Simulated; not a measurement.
BeSe:
```cif
data_Be4Se4
_chemical_formula_sum 'Be4 Se4'
_space_group_name_H-M_alt 'F-43m'
_space_group_IT_number 216
_space_group_name_Hall 'F -4 2 3'
_cell_length_a 5.12859
_cell_length_b 5.12859
_cell_length_c 5.12859
_cell_angle_alpha 90.000
_cell_angle_beta 90.000
_cell_angle_gamma 90.000
loop_
_atom_site_label
_atom_site_type_symbol
_atom_site_symmetry_multiplicity
_atom_site_Wyckoff_symbol
_atom_site_fract_x
_atom_site_fract_y
_atom_site_fract_z
_atom_site_occupancy
Be1 Be 4 a 0.00000 0.00000 0.00000 1
Se1 Se 4 c 0.25000 0.25000 0.25000 1
```
(The calculation used a cell of 2 atoms; values per cell refer to that cell.)

Relaxed with PBEsol.

### Question
Decompose the optical modes at the zone centre into irreducible representations, and say which are infrared and Raman allowed.

### Answer
Point group -43m: Γ_opt = T2. Infrared: T2. Raman: T2.

### Question
Assign frequencies (DFPT, PBEsol (plane waves, PAW); without the LO–TO term).

### Answer
T2 509 cm⁻¹.

Symmetry was held in the PBEsol relaxation.

Potentials: the earlier of the program's two PAW sets. The files were generated under PBE; for other functionals the program regenerates the frozen cores, and for LDA and PBEsol the local potential too.
